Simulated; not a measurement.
Input file for the program:

Input:
```yaml
crystal:
  lattice:
    - [1.3292318003, -5.3139155146, 0.0]
    - [1.3292318003, 5.3139155146, 0.0]
    - [0.0, 0.0, 4.3515684868]
  atoms:
    - { symbol: Mo, position: [0.6746815673, 0.3253184327, 0.25] }
    - { symbol: Pd, position: [0.930766954, 0.069233046, 0.25] }
    - { symbol: Mo, position: [0.3253184327, 0.6746815673, 0.75] }
    - { symbol: Pd, position: [0.069233046, 0.930766954, 0.75] }
kpoints:
  mp_grid: { grid: [16, 16, 10] }
basis: { xc_grid: 2 }
hamiltonian:
  xc: pbe
  pseudopotentials: { kind: paw }
scf:
  occupations: { method: gaussian, width: 0.1 }
relax:
  f_tol: 0.01
  max_steps: 60
  cell: { stress_tol: 0.015 }
output: { eigenvalues: true }
```

Output (shortened):

```
basis.fft_grid_basis auto: the FFT boxes are laid along the combinations [[1, 1, 0], [0, 1, 0], [0, 0, 1]] of the cell's own vectors, 2.658, 5.478 and 4.352 Å …
Pseudopotential: Mo, paw, valence charge 14
Pseudopotential: Pd, paw, valence charge 18
Functional definition: PBE
Crystal: 4 atoms, lattice volume = 61.474 Å³
Basis set: ecut = 420 eV, 1215 PW (Γ), FFT grids on a1+a2, a2, a3, exchange–correlation on 36×80×60 points (8 copies of the dense FFT grid, shifted against one another)
Bands: 39, of which v1, the nominal top of the filled ones, is band 32 counted from 1 (31 counted from 0)
Symmetry: 8 space group operations
Space group: Cmcm (ITA 63), of the structure as read, at distance tolerance 3.9e-5 Å
k-points: 438 of 2560
SCF 1 converged in 6 iterations: F = -23857.575802 eV  dr2 = 3.91e-8
relax step   1: F+E_penalty+E_count = -23857.57580158 eV  Δ(F+E_penalty+E_count) = +0.000e0 eV  max|allowed force component| = 3.294e-2 eV/Å  Δτ_max = 0.0000 Å  P = -0.075 GPa  Ω = 61.474 Å³  (6 SCF iters, dr2 threshold 1.00e-7 eV, accepted)
Crystal: 4 atoms, lattice volume = 61.436 Å³
SCF 2 converged in 6 iterations: F = -23857.575935 eV  dr2 = 3.07e-9
relax step   2: F+E_penalty+E_count = -23857.57593476 eV  Δ(F+E_penalty+E_count) = -1.332e-4 eV  max|allowed force component| = 2.570e-2 eV/Å  Δτ_max = 0.0075 Å  P = +0.055 GPa  Ω = 61.436 Å³  energy of the carried Pulay correction = +1.397e-5 eV  (6 SCF …
Crystal: 4 atoms, lattice volume = 61.448 Å³
SCF 3 converged in 6 iterations: F = -23857.576059 eV  dr2 = 6.33e-10
relax step   3: F+E_penalty+E_count = -23857.57605873 eV  Δ(F+E_penalty+E_count) = -1.240e-4 eV  max|allowed force component| = 5.680e-4 eV/Å  Δτ_max = 0.0031 Å  P = +0.010 GPa  Ω = 61.448 Å³  energy of the carried Pulay correction = +9.402e-6 eV  (6 SCF …
Crystal: 4 atoms, lattice volume = 61.452 Å³
at k=436 the final solves saw a level below the highest band solved there and did not take it into the band table (ε = 23.2863 eV) …
SCF 4 converged in 6 iterations: F = -23857.576058 eV  dr2 = 9.86e-13
relax step   4: F+E_penalty+E_count = -23857.57605771 eV  Δ(F+E_penalty+E_count) = +1.019e-6 eV  max|allowed force component| = 2.435e-4 eV/Å  Δτ_max = 0.0001 Å  P = -0.003 GPa  Ω = 61.452 Å³  energy of the carried Pulay correction = +8.105e-6 eV  (6 SCF …
Crystal: 4 atoms, lattice volume = 61.452 Å³
SCF 5 converged in 8 iterations: F = -23857.576050 eV  dr2 = 4.65e-18
relax step   5: F+E_penalty+E_count = -23857.57604983 eV  Δ(F+E_penalty+E_count) = +7.882e-6 eV  max|allowed force component| = 2.419e-4 eV/Å  Δτ_max = 0.0000 Å  P = -0.003 GPa  Ω = 61.452 Å³  stress off target by 3.53e-3 GPa  SCF on the basis re-selected at …
SCF converged after 8 iterations
Stability not checked: this state was not tested for a lower state beside it, because too few of the mixer's solves of this state at the end of the SCF gave a …
Free energy (F): -23857.576050 eV
Harris-Foulkes:  -23857.576050 eV  (|F-HF|=7.28e-12)
Internal energy: -23857.561748 eV  (E = F + TS)
E sigma→0 (E₀):  -23857.568899 eV
Entropy (-TS):   -0.014302 eV (-3.575 meV/atom)
Fermi energy:    20.351284 eV
--- Per-component energies (eV) ---
  E_band       = -403.650827
  E_kinetic    = 1906.947194
  E_local      = -5384.172834  (includes V_loc(G=0)·N_el)
  E_nonlocal   = 716.286148
  E_hartree    = 2091.835633
  E_xc         = -704.929896
  E_vxc        = -882.137493  (∫ρ·V_xc dr)
  E_paw        = -13901.045110  (= ΣΔE_a)
  E_vpaw       = -944.245585  (= ΣTr[D̂ρ^β])
  E_aug_tail   = 0.000476  (compensation charges beyond the density's cutoff)
  E_ewald      = -8582.483359
  E_smearing   = -0.014302  (= −TS)
  E_closure    =  0.000000  (closes the sum)
  Σ components = -23857.576050   (vs F -23857.576050, Δ=0.00e0)
--- Forces (eV/Å), atoms counted from 1 ---
  atom   1  Mo     0.00000000    -0.00002164     0.00000000
  atom   2  Pd     0.00000000     0.00024187     0.00000000
  atom   3  Mo     0.00000000     0.00002164     0.00000000
  atom   4  Pd     0.00000000    -0.00024187     0.00000000
  max |Σ_I F_I| component: 0.0 eV/Å
--- Stress (GPa, compression-positive) ---
       -0.002693       0.000000       0.000000
        0.000000      -0.003526       0.000000
        0.000000       0.000000      -0.002423
  P = ⅓ Tr σ = -0.0029 GPa (-0.029 kbar)
--- Band table (eV; the first three rows and the last of 438) ---
  k-point 0: bands = ["-64.4911", "-64.4576", "-40.6747", "-40.6068", "-30.3578", "-30.2562", "-30.1715", "-30.1291", "-29.9784", "-29.9486", "-14.8642", "-14.8024", "-14.6395", "-14.5153", "-14.0897", "-14.0032", "13.0081", "14.7351", "15.1775", "15.6981", …
  k-point 1: bands = ["-64.4902", "-64.4584", "-40.6731", "-40.6085", "-30.3561", "-30.2606", "-30.1695", "-30.1281", "-29.9777", "-29.9493", "-14.8671", "-14.8057", "-14.6326", "-14.5171", "-14.0876", "-14.0054", "13.1145", "14.7658", "15.2030", "15.4329", …
  k-point 2: bands = ["-64.4879", "-64.4608", "-40.6684", "-40.6135", "-30.3512", "-30.2722", "-30.1638", "-30.1263", "-29.9756", "-29.9514", "-14.8727", "-14.8153", "-14.6150", "-14.5222", "-14.0816", "-14.0117", "13.4229", "14.8264", "15.1501", "15.2680", …
  k-point 437: bands = ["-64.4743", "-64.4743", "-40.6416", "-40.6416", "-30.3166", "-30.3166", "-30.1373", "-30.1373", "-29.9634", "-29.9634", "-14.8731", "-14.8731", "-14.5516", "-14.5516", "-14.0469", "-14.0469", "15.0986", "15.0986", "15.5304", "15.5304", …
--- Relaxed structure (4 steps of the walk, 4 accepted, 1 SCFs on fresh bases) ---
  F+E_penalty+E_count = -23857.57604983 eV   max|allowed force component| = 2.419e-4 eV/Å   (the final SCF, on the basis selected at the relaxed cell)
  cell:  # Å, volume = 61.4518 Å³
    - [1.3290429859092554, -5.312230985325296, 0.0]
    - [1.3290429859092554, 5.312230985325296, 0.0]
    - [0.0, 0.0, 4.351998489699715]
  atoms:
    - { symbol: Mo, position: [0.6742576238531317, 0.3257423761468683, 0.25000000000000006] }
    - { symbol: Pd, position: [0.9304878576760626, 0.06951214232393743, 0.25000000000000006] }
    - { symbol: Mo, position: [0.3257423761468683, 0.6742576238531317, 0.75] }
    - { symbol: Pd, position: [0.06951214232393743, 0.9304878576760626, 0.75] }
```

Cost: around 120 core-seconds (rough) on shared cores.

The start of the workflow was typed in or built on a structure type; neither database checked (COD, Materials Project) lists it. Its standing as an ambient phase is unchecked. Symmetry was held in the PBE relaxation; its stability against distortions is not shown here. No spin polarisation was allowed. Scalar-relativistic: spin–orbit coupling is off unless named, which matters more the heavier the elements.

Potentials: the later of the program's two PAW sets.

The program is a plane-wave DFT code.
